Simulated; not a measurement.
Molecular dynamics on a 2×2×1 supercell (16 atoms) of ZnGeSb2 (ordering on zincblende), relaxed with r2SCAN. Forces come from r2SCAN in a plane-wave code: a Nosé-Hoover thermostat at fixed volume, 2200 K, steps of 1 fs. Classical nuclei, no spin polarisation; a few dozen steps show the first response, not equilibrium. The structure comes from a prototype and may be hypothetical.

```yaml
crystal:
  lattice:
    - [8.6587907589, 0.0, 0.0]
    - [0.0, 8.6587907589, 0.0]
    - [0.0, 0.0, 6.077491413]
  atoms:
    - { symbol: Zn, position: [0.0, 0.0, 0.0] }
    - { symbol: Sb, position: [0.0, 0.25, 0.2389723063] }
    - { symbol: Ge, position: [0.25, 0.25, 0.5] }
    - { symbol: Sb, position: [0.25, 0.0, 0.7610276937] }
    - { symbol: Zn, position: [0.0, 0.5, 0.0] }
    - { symbol: Sb, position: [0.0, 0.75, 0.2389723063] }
    - { symbol: Ge, position: [0.25, 0.75, 0.5] }
    - { symbol: Sb, position: [0.25, 0.5, 0.7610276937] }
    - { symbol: Zn, position: [0.5, 0.0, 0.0] }
    - { symbol: Sb, position: [0.5, 0.25, 0.2389723063] }
    - { symbol: Ge, position: [0.75, 0.25, 0.5] }
    - { symbol: Sb, position: [0.75, 0.0, 0.7610276937] }
    - { symbol: Zn, position: [0.5, 0.5, 0.0] }
    - { symbol: Sb, position: [0.5, 0.75, 0.2389723063] }
    - { symbol: Ge, position: [0.75, 0.75, 0.5] }
    - { symbol: Sb, position: [0.75, 0.5, 0.7610276937] }
kpoints:
  mp_grid: { grid: [2, 2, 2] }
hamiltonian:
  xc: r2scan
scf:
  occupations: { method: fermi_dirac, width: 0.19 }
md:
  ensemble: nvt_nose_hoover
  temperature: 2200
  timestep: 1.0
  n_steps: 40
  initial_velocities: maxwell_boltzmann
  seed: 7103
```

Command: `dft run input.yaml --threads 4 --pin off --max-ram 3686MiB --backend cpu --events-out ev --progress --plain --runs-dir out`. It ended after 7.6 min on 4 threads of Arm Neoverse V1, on a shared host; peak host memory 2.9 GiB.

```csv
step,t (fs),T (K),free energy F from step 0 (meV/atom),kinetic energy (meV/atom),largest force (eV/Å)
0,0,2200,0.0,266.6,0.03
1,1,2197,0.3,266.3,0.14
2,2,2190,1.3,265.3,0.27
3,3,2177,2.8,263.8,0.41
4,4,2159,5.0,261.6,0.55
5,5,2136,7.7,258.9,0.69
6,6,2109,11.1,255.5,0.82
7,7,2076,15.0,251.6,0.96
8,8,2039,19.5,247.1,1.09
9,9,1997,24.6,242.0,1.25
10,10,1951,30.2,236.4,1.41
11,11,1900,36.4,230.3,1.58
12,12,1846,43.0,223.7,1.75
13,13,1788,50.1,216.7,1.93
14,14,1726,57.6,209.2,2.11
15,15,1662,65.4,201.4,2.29
16,16,1595,73.6,193.3,2.47
17,17,1526,82.0,184.9,2.65
18,18,1455,90.7,176.4,2.83
19,19,1384,99.4,167.7,3.01
20,20,1312,108.3,158.9,3.18
21,21,1239,117.1,150.2,3.35
22,22,1168,125.9,141.5,3.51
23,23,1098,134.5,133.0,3.67
24,24,1029,142.9,124.7,3.81
25,25,963,151.0,116.7,3.95
26,26,901,158.8,109.1,4.07
27,27,841,166.1,101.9,4.17
28,28,786,172.9,95.3,4.26
29,29,736,179.2,89.1,4.34
30,30,690,184.9,83.6,4.39
31,31,650,189.9,78.7,4.43
```

The temperature goes from 2200 K to 650 K in 31 fs. The thermostat hasn't had time to restore it. The atoms start on their lattice sites with kinetic energy alone, so much of it first passes into potential energy. By the last step the atoms have moved 0.19 Å in the root mean square, the drift of the whole cell taken out, 0.31 Å at most. The job's limit cut the run after 31 of 40 steps.

Positions (Å) and forces (eV/Å) at step 31:
```
Zn  -0.177   0.047  -0.127     3.115   0.197   2.401
Sb  -0.118   2.360   1.347     0.518  -2.300   1.100
Ge   2.350   2.191   2.829    -2.676  -0.400   1.940
Sb   2.194  -0.029   4.819    -1.905   0.521  -2.134
Zn   0.069   4.337  -0.006     0.336   0.052  -1.148
Sb  -0.095   6.355   1.310     0.771   2.180   0.935
Ge   2.306   6.745   2.905    -2.660  -1.000   1.851
Sb   2.121   4.218   4.588     1.042   0.844  -0.579
Zn   4.195   0.056  -0.061     2.502  -0.224   0.960
Sb   4.354   2.204   1.452     1.488  -1.547  -0.366
Ge   6.441   2.100   3.047     0.700   0.470   0.520
Sb   6.645  -0.052   4.664    -3.805  -0.237  -2.258
Zn   4.235   4.247   0.236     0.057   1.654  -1.520
Sb   4.286   6.536   1.559     1.977  -0.081  -1.603
Ge   6.540   6.431   3.018    -0.118  -0.138   0.603
Sb   6.579   4.282   4.761    -1.342   0.010  -0.700
```
